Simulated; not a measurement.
A generated cell, not matched to a known phase here, of RbZnBr₃: Pnma (No. 62), oP20, AFLOW prototype AB3C_oP20_62_c_cd_a (as in CaTiO3); a = 7.3655 Å, b = 10.6066 Å, c = 7.3748 Å, α = β = γ = 90.00°; Rb 4c (0.019, 0.750, 0.495); Zn 4a (0.000, 0.000, 0.000); Br 4c (0.497, 0.250, 0.471); Br 8d (0.222, 0.014, 0.721). Calculation: r2SCAN (plane waves to 500 eV, PAW, scalar-relativistic). Element references, the lowest calculated here: Zn (P6₃/mmc), Rb (I4/mmm, not the ambient form), Br (Cmce).

### Question
Predict the formation energy of this Pnma form of RbZnBr3 from the elements from r2SCAN.

### Answer
-1.36 eV/atom.

A lower structure of this composition may exist.

Static energies, no anion corrections, no zero-point energy. Values are rounded to 0.01 eV/atom. Not shown to be the ambient phase of their composition (a lower form may be missing, and a cell relaxed within its start's symmetry can be a saddle point): RbZnBr3 (Pnma). The compounds carry no spin polarisation.
